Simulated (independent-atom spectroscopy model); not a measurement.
**X-ray reflectivity of Al / Si**

Calculated: specular X-ray reflectivity by Parratt recursion with Névot-Croce roughness and Henke factors; no beam divergence or background; θ is the grazing angle of incidence, not 2θ. Photon energy 8047.8 eV; layers from the top.

```
layer  density (g/cm³)  thickness (nm)  roughness of its top (nm)
   Al             2.39            6.58                       0.63
   Si             2.33       substrate                        0.9
```

(θ (°), log₁₀ R): (0.100, -0.01), (0.150, -0.02), (0.200, -0.04), (0.250, -0.86), (0.300, -1.44), (0.350, -1.82), (0.400, -2.13), (0.450, -2.39), (0.500, -2.61), (0.550, -2.81), (0.600, -2.98), (0.650, -3.15), (0.700, -3.31), (0.750, -3.46), (0.800, -3.60), (0.850, -3.75), (0.900, -3.88), (0.950, -4.01), (1.000, -4.14), (1.050, -4.27), (1.100, -4.39), (1.150, -4.50), (1.200, -4.62), (1.250, -4.73), (1.300, -4.84), (1.350, -4.95), (1.400, -5.06), (1.450, -5.18), (1.500, -5.29), (1.550, -5.40), (1.600, -5.51), (1.650, -5.62), (1.700, -5.74), (1.750, -5.85), (1.800, -5.96), (1.850, -6.07), (1.900, -6.18), (1.950, -6.29), (2.000, -6.40), (2.050, -6.52), (2.100, -6.63), (2.150, -6.75), (2.200, -6.86), (2.250, -6.98), (2.300, -7.10), (2.350, -7.22), (2.400, -7.34), (2.450, -7.46), (2.500, -7.58), (2.550, -7.70)

The reflectivity stays below one half from 0.25° on. Away from its ends the grid shows no minima deeper than 0.02 in log₁₀ R, and log₁₀ R is -7.7 at 2.55°.
